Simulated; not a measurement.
## From formation energies to a reaction energy: SrTaRh

Method: DFT PBE, scalar-relativistic, plane waves, PAW. All cells share a 420 eV cutoff and Γ-centred k meshes spaced at most about 0.3 Å⁻¹ (about 0.25 or finer for metals, 2π included). No spin polarisation.

The zero of energy is the elements' standard structures at the same level; no fitted shifts are applied.

These are static total energies at zero pressure. Spin–orbit coupling, which can matter for Ta, is left out.

A trial structure of SrTaRh (reached from: SrZnGe type (P-6m2); relaxed: space group P-6m2 (No. 187), a = 4.249 Å, c = 5.261 Å) has a formation energy of 0.238 eV/atom. At its composition the lowest mixture among the elements and 5 reference phases computed alike (others may be missing) consists of these:

| phase | source | ΔE_f (eV/atom) |
| --- | --- | --- |
| Sr (solid) | element | 0.000 |
| Ta (solid) | element | -0.001 |
| TaRh2 (Pnma) | Materials Project | -0.578 |

The lowest database cell of Ta (-0.001) lies slightly below the reference, hence the non-zero entry.

Task: Write the balanced decomposition and find its energy per atom, per formula unit and per mole of formula units.

Result: Balancing Sr, Ta and Rh gives 2 SrTaRh → 2 Sr + Ta + TaRh2. The left side holds 6 atoms, and the products take 2/6 (Sr), 1/6 (Ta) and 3/6 (TaRh2) of them. The mixture therefore lies at 2/6 × (0.000) + 1/6 × (-0.001) + 3/6 × (-0.578) = -0.289 eV/atom. The reaction energy is -0.289 − (0.238) = -0.527 eV/atom. Times 3 atoms that is -1.581 eV per SrTaRh, and times 96.485 it is -153 kJ per mole of SrTaRh. Decomposition is downhill, so the trial structure is unstable against this mixture.
